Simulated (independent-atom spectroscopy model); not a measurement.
# Angle-resolved photoemission from 16 nm Cu on SiC

Model calculation of the angle-resolved photoelectron peak ratio of a uniform film on a substrate, with effective attenuation lengths from TPP-2M inelastic mean free paths (nominal band gaps) corrected for elastic scattering by the single-scattering albedo, Dirac-Hartree-Slater cross sections, magic-angle geometry in the dipole approximation. Angles are from the surface normal. Film Cu (8.94 g/cm³) on SiC (3.21 g/cm³), photon energy 9251.7 eV, peaks Cu 1s (film) and Si 1s (substrate).

Attenuation lengths: 0.448 nm for the film peak in the film, 7.10 nm for the substrate peak in the film and 11.2 nm in the substrate.

The ratio is R = R∞·[1 − exp(−d/(L_f cos θ))]/exp(−d/(L_s cos θ)), with L_f and L_s the first two lengths and R∞ = 0.9481 the ratio of the bulk signals, which holds the third.

| emission angle (°) | film/substrate ratio |
| --- | --- |
| 0 | 9.04 |
| 10 | 9.36 |
| 20 | 10.4 |
| 30 | 12.8 |
| 40 | 18.0 |
| 45 | 23.0 |
| 50 | 31.6 |
| 55 | 48.3 |
